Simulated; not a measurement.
Relaxed-ion elastic tensor of MoS$_{2}$ (fluorite, Fm-3m) in GPa (Voigt order), PBEsol (plane waves, PAW); density 5.46 g/cm³, 16.23 Å³ per atom.

```
 199   130   130   0.0   0.0   0.0
 130   199   130   0.0   0.0   0.0
 130   130   199   0.0   0.0   0.0
 0.0   0.0   0.0  10.9   0.0   0.0
 0.0   0.0   0.0   0.0  10.9   0.0
 0.0   0.0   0.0   0.0   0.0  10.9
```

Problem. Is the crystal mechanically stable?

Solution. Yes: the smallest eigenvalue of C is 10.9 GPa.

Problem. Work out the Voigt, Reuss and Hill averages.

Solution. K_V = 153, K_R = 153, K_H = 153; G_V = 20.3, G_R = 15.0, G_H = 17.6 GPa.

Problem. Give Young's modulus, Poisson's ratio, Pugh's ratio and the universal anisotropy index.

Solution. E = 9KG/(3K + G) = 50.9 GPa; ν = 0.44; K/G = 8.67 (ductile by the Pugh limit of 1.75); A_U = 5G_V/G_R + K_V/K_R − 6 = 1.75.

Problem. Estimate the sound speeds and the Debye temperature.

Solution. v_l = √((K + 4G/3)/ρ) = 5680 m/s, v_t = √(G/ρ) = 1800 m/s, mean 2050 m/s; Θ = (h/k)(3n/4πV)^(1/3) v_m = 241 K.

Problem. Give the Zener ratio and Young's modulus along [100], [110] and [111].

Solution. A = 2C44/(C11 − C12) = 0.32; 1/E = S11 − 2(S11 − S12 − S44/2)Γ with Γ = 0, 1/4, 1/3 gives 95.6, 38.4, 32.0 GPa.

Problem. Solve the Christoffel equation for the three sound speeds along [100], [110], [111].

Solution. Eigenvalues of C_ijkl n_j n_l equal ρv². In km/s, slowest first: [100] 1.41, 1.41, 6.03; [110] 1.41, 2.51, 5.67; [111] 2.20, 2.20, 5.54.

The cell is a constructed one: a structure type filled with these elements; neither database checked (COD, Materials Project) lists it. It is not the phase usual at ambient conditions (space group No. 160, 194). The PBEsol relaxation kept the symmetry of its start; of distortions, only those at the zone centre were tested. No spin polarisation was allowed. As this level gives no gap, shear constants depend on the k-mesh and smearing (Fermi–Dirac, 0.1 eV here). On the denser mesh and wider smearing of the elastic run this cell carries a stress of 0.3 GPa.

Potentials: the earlier of the program's two PAW sets. The files were generated under PBE; for other functionals the program regenerates the frozen cores, and for LDA and PBEsol the local potential too.
